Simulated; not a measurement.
C$_{3}$H:
```
C3H
1.0
    2.52874     0.00000     0.00000
   -1.26437     2.18995     0.00000
    0.00000     0.00000    40.00000
C H
6 2
Direct
  0.00000   0.00000   0.44256
  0.33333   0.66667   0.45475
  0.33333   0.66667   0.49358
  0.66667   0.33333   0.50642
  0.66667   0.33333   0.54525
  0.00000   0.00000   0.55744
  0.00000   0.00000   0.41484
  0.00000   0.00000   0.58516
```
The layer is periodic in x and y and isolated along z.

In-plane strain on the PBE-relaxed layer, atoms relaxed; the unnamed program at the PBE level (PAW). Band edges on the k-mesh, from the upper vacuum level. Strained cells keep their symmetry and size, so buckling under compression is not allowed; words on stability below refer to the unstrained layer.

```tsv
strain x / y (%)	ΔE (meV/atom)	tension xx (N/m)	tension yy (N/m)	thickness (Å)	VBM (eV)	CBM (eV)
-4 / -4	59.3	-37.51	-37.51	6.84	-3.43	-1.12
-2 / -2	14.1	-17.06	-17.06	6.83	-3.66	-1.03
-1 / 0	1.6	-7.42	-0.58	6.82	-3.75	-0.98
0 / 0	0.0	0.00	0.00	6.81	-3.84	-0.96
1 / 0	[?]	[?]	[?]	[?]	[?]	[?]
2 / 2	[?]	[?]	[?]	[?]	[?]	[?]
4 / 4	48.5	25.60	25.60	6.79	-4.08	-0.83
```

Problem. Some entries are withheld; supply them.

Solution. 
- 1 / 0, ΔE (meV/atom): 1.5
- 1 / 0, tension xx (N/m): 6.96
- 1 / 0, tension yy (N/m): 0.55
- 1 / 0, thickness (Å): 6.81
- 1 / 0, VBM (eV): -3.84
- 1 / 0, CBM (eV): -0.94
- 2 / 2, ΔE (meV/atom): 12.7
- 2 / 2, tension xx (N/m): 14.10
- 2 / 2, tension yy (N/m): 14.10
- 2 / 2, thickness (Å): 6.80
- 2 / 2, VBM (eV): -3.97
- 2 / 2, CBM (eV): -0.89

Space group P-3m1 (diamond (111) sheet of 3 bilayers). The layer was typed in or built on a layer type; whether it exists free-standing was not checked. Symmetry was held in the PBE relaxation; its stability against distortions is not shown here.

Potentials: the later of the program's two PAW sets.

Edges and masses are those of Kohn–Sham bands, whose gap is no quasiparticle gap.
